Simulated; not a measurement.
# Putting Mg into PIr2

Theory: DFT PBE+D3(BJ), scalar-relativistic, plane waves, PAW.

Settings: cutoff 420 eV, Γ-centred mesh 12×12×12 on the computed 3-atom cell, Gaussian smearing of 0.10 eV; no spin polarisation for the host; each changed cell takes a mesh and smearing chosen by its own gap and starts from the host's moments or customary ones, or runs without spin. Cells and atoms are relaxed to the nearest stationary point that keeps the symmetry of their start (forces under 0.02 to 0.04 eV/Å, stress under 0.1 to 0.2 GPa); energies are at zero smearing, without zero-point or thermal terms.

Relaxed host (gap on the mesh 0 eV):

```yaml
crystal:
  lattice:
    - [0.00000, 2.76869, 2.76869]
    - [2.76869, 0.00000, 2.76869]
    - [2.76869, 2.76869, 0.00000]
  atoms:
    - { symbol: P, position: [0.00000, 0.00000, 0.00000] }
    - { symbol: Ir, position: [0.25000, 0.25000, 0.25000] }
    - { symbol: Ir, position: [0.75000, 0.75000, 0.75000] }
```

Cases: (1) 1 Mg in a 2×2×1 repeat of the cell, at (0.250 0.250 0.500) in fractions of that repeat, 2.40 Å from the nearest atom of the relaxed host.

Problem. Give the energy per Mg taken from Mg metal (negative: uptake is favourable), the mean voltage, the swelling and the final surroundings.

Solution.
```
case formula energy per Mg (eV) mean voltage (V)  ΔV (%) principal strains (%) nearest host atoms of the first Mg gap (eV)
   1  MgP4Ir8                1.03             -0.51    +6.3         +2.8 +2.3 +1.1                  8 (Ir) from 2.49 Å         0
```

Each ion keeps what symmetry its start has, so a lower place off a symmetric site can be missed, above all for H.

Voltages count 2 electrons per Mg and hold for the ions inside the host, not for its break-up into other phases.

Relaxed structure of case 1:

```cif
data_structure
_symmetry_space_group_name_H-M 'Cmmm'
_symmetry_Int_Tables_number 65
_cell_length_a 8.0540
_cell_length_b 11.3283
_cell_length_c 3.9576
_cell_angle_alpha 90.000
_cell_angle_beta 90.000
_cell_angle_gamma 90.000
_cell_volume 361.09
loop_
_atom_site_label
_atom_site_type_symbol
_atom_site_symmetry_multiplicity
_atom_site_Wyckoff_symbol
_atom_site_fract_x
_atom_site_fract_y
_atom_site_fract_z
_atom_site_occupancy
P1 P 4 h 0.24019 0.50000 0.50000 1
P2 P 4 i 0.00000 0.74563 0.00000 1
Ir1 Ir 4 j 0.00000 0.13386 0.50000 1
Ir2 Ir 8 p 0.25639 0.87284 0.00000 1
Ir3 Ir 4 j 0.00000 0.62326 0.50000 1
Mg1 Mg 2 a 0.00000 0.00000 0.00000 1
```

Spin-orbit coupling is left out.

Cost: 2 runs of about 15 core-minutes in all, on Arm Neoverse V2 (shared hosts).